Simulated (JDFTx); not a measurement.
An input for a modified build of JDFTx (MgSc(111), CANDLE, water, 0.5 M NaF; bohr, hartree) and the course of its log:

```
lattice \
  9.6114274485 4.8057137148 0.0000000000 \
  0.0000000000 8.3237403260 0.0000000000 \
  0.0000000000 0.0000000000 49.8887696901
coords-type Lattice
ion Mg 0.3333333333 0.3333333333 -0.1573038920 0
ion Mg 0.6666666667 0.6666666667 -0.0786519460 0
ion Mg 0.0000000000 0.0000000000 0.0000000000 0
ion Mg 0.3333333333 0.3333333333 0.0786519460 0
ion Mg 0.6666666667 0.6666666667 0.1573038920 0
ion Sc 0.6666666667 0.6666666667 -0.1915982594 0
ion Sc 0.0000000000 0.0000000000 -0.1179779190 0
ion Sc 0.3333333333 0.3333333333 -0.0393259730 0
ion Sc 0.6666666667 0.6666666667 0.0393259730 0
ion Sc 0.0000000000 0.0000000000 0.1179779190 0
ion Sc 0.3333333333 0.3333333333 0.1915982594 0
ion-species pseudo/mg_pbe_v1.4.upf
ion-species pseudo/sc_pbe_v1.upf
elec-cutoff 20 100
elec-ex-corr gga-PBE
coulomb-interaction Slab 001
coulomb-truncation-embed 0 0 0
kpoint-folding 6 6 1
elec-smearing Fermi 0.01
elec-n-bands 76
target-mu -0.074969
electronic-scf nIterations 100 energyDiffThreshold 1e-07
fluid LinearPCM
pcm-variant CANDLE
fluid-solvent H2O
fluid-cation Na+ 0.5
fluid-anion F- 0.5
fluid-minimize nIterations 400 knormThreshold 1e-12
wavefunction read f0.wfns
elec-initial-eigenvals f0.eigenvals
elec-initial-fillings read f0.fillings
fluid-initial-state f0.fluidState
dump-name f0_u0.$VAR
dump End State Ecomponents EigStats BandEigs Forces ElecDensity IonicPositions Fillings Kpoints Dtot FluidDebug BoundCharge FluidDensity
```

```
[one cycle in 5 is shown, and the last three; fluid-solver lines are left out]
	FillingsUpdate:  mu: -0.074969000  nElectrons: 120.024855
SCF: Cycle:  0   G: -584.243724954402410   dG: +1.379e+00   |Residual|: 1.548e-01   |deigs|: 2.545e-06
	FillingsUpdate:  mu: -0.074969000  nElectrons: 123.404653
SCF: Cycle:  5   G: -579.908783300137770   dG: -1.861e+00   |Residual|: 3.031e-01   |deigs|: 2.895e-03
	FillingsUpdate:  mu: -0.074969000  nElectrons: 120.887364
SCF: Cycle: 10   G: -583.346309120856176   dG: -2.329e+00   |Residual|: 2.108e-01   |deigs|: 5.017e-03
	FillingsUpdate:  mu: -0.074969000  nElectrons: 121.837672
SCF: Cycle: 15   G: -582.356890199130589   dG: +9.047e-01   |Residual|: 2.532e-01   |deigs|: 2.138e-03
	FillingsUpdate:  mu: -0.074969000  nElectrons: 117.144378
SCF: Cycle: 20   G: -585.534389598211078   dG: -1.970e+00   |Residual|: 5.320e-02   |deigs|: 9.301e-03
	FillingsUpdate:  mu: -0.074969000  nElectrons: 116.555715
SCF: Cycle: 25   G: -585.610835363816477   dG: -2.809e-02   |Residual|: 2.714e-02   |deigs|: 7.918e-04
	FillingsUpdate:  mu: -0.074969000  nElectrons: 116.530717
SCF: Cycle: 30   G: -585.611726331221917   dG: -1.483e-02   |Residual|: 2.471e-02   |deigs|: 5.056e-04
	FillingsUpdate:  mu: -0.074969000  nElectrons: 117.595261
SCF: Cycle: 35   G: -585.452602342425166   dG: +1.624e-01   |Residual|: 5.875e-02   |deigs|: 2.816e-03
	FillingsUpdate:  mu: -0.074969000  nElectrons: 121.965159
SCF: Cycle: 40   G: -582.057813046179490   dG: +2.670e+00   |Residual|: 2.447e-01   |deigs|: 7.470e-03
	FillingsUpdate:  mu: -0.074969000  nElectrons: 119.871380
SCF: Cycle: 45   G: -584.210241751152580   dG: -8.847e-02   |Residual|: 1.580e-01   |deigs|: 2.921e-04
	FillingsUpdate:  mu: -0.074969000  nElectrons: 120.303256
SCF: Cycle: 50   G: -583.841581332242754   dG: -3.724e-01   |Residual|: 1.789e-01   |deigs|: 1.050e-03
	FillingsUpdate:  mu: -0.074969000  nElectrons: 119.147921
SCF: Cycle: 55   G: -584.744124060134254   dG: -2.738e-02   |Residual|: 1.301e-01   |deigs|: 1.108e-04
	FillingsUpdate:  mu: -0.074969000  nElectrons: 122.060887
SCF: Cycle: 60   G: -581.886207718872242   dG: +2.695e+00   |Residual|: 2.571e-01   |deigs|: 7.147e-03
	FillingsUpdate:  mu: -0.074969000  nElectrons: 121.626934
SCF: Cycle: 65   G: -582.399148058871788   dG: -1.876e+00   |Residual|: 2.385e-01   |deigs|: 3.624e-03
	FillingsUpdate:  mu: -0.074969000  nElectrons: 140.892894
SCF: Cycle: 70   G: -518.270281899523411   dG: +6.328e+01   |Residual|: 1.119e+00   |deigs|: 3.950e-02
	FillingsUpdate:  mu: -0.074969000  nElectrons: 125.495074
SCF: Cycle: 75   G: -576.777131650155525   dG: +4.152e+00   |Residual|: 3.923e-01   |deigs|: 6.530e-03
	FillingsUpdate:  mu: -0.074969000  nElectrons: 134.383893
SCF: Cycle: 80   G: -544.656759186123736   dG: +7.797e+00   |Residual|: 7.528e-01   |deigs|: 3.786e-03
	FillingsUpdate:  mu: -0.074969000  nElectrons: 122.127513
SCF: Cycle: 85   G: -581.425998063426277   dG: -1.187e-01   |Residual|: 2.689e-01   |deigs|: 8.112e-03
	FillingsUpdate:  mu: -0.074969000  nElectrons: 125.444947
SCF: Cycle: 90   G: -575.894927331759050   dG: +8.939e+00   |Residual|: 4.123e-01   |deigs|: 1.678e-02
	FillingsUpdate:  mu: -0.074969000  nElectrons: 130.195947
SCF: Cycle: 95   G: -563.479396953565129   dG: +5.763e+00   |Residual|: 6.453e-01   |deigs|: 4.549e-03
	FillingsUpdate:  mu: -0.074969000  nElectrons: 131.131894
SCF: Cycle: 97   G: -560.955396909826504   dG: -2.137e+01   |Residual|: 7.216e-01   |deigs|: 1.169e-02
	FillingsUpdate:  mu: -0.074969000  nElectrons: 140.988385
SCF: Cycle: 98   G: -515.929523461187387   dG: +4.503e+01   |Residual|: 1.149e+00   |deigs|: 1.965e-02
	FillingsUpdate:  mu: -0.074969000  nElectrons: 141.550723
SCF: Cycle: 99   G: -510.875880476038162   dG: +5.054e+00   |Residual|: 1.147e+00   |deigs|: 2.504e-03
SCF: None of the convergence criteria satisfied after 100 iterations.
IonicMinimize: Iter:   0  G: -510.875880476038162  |grad|_K:  0.000e+00
IonicMinimize: Converged (|grad|_K<1.000000e-04).
```

This run gave no converged result. The electronic loop ended without meeting its threshold, so the last energy, electron count and forces aren't results.
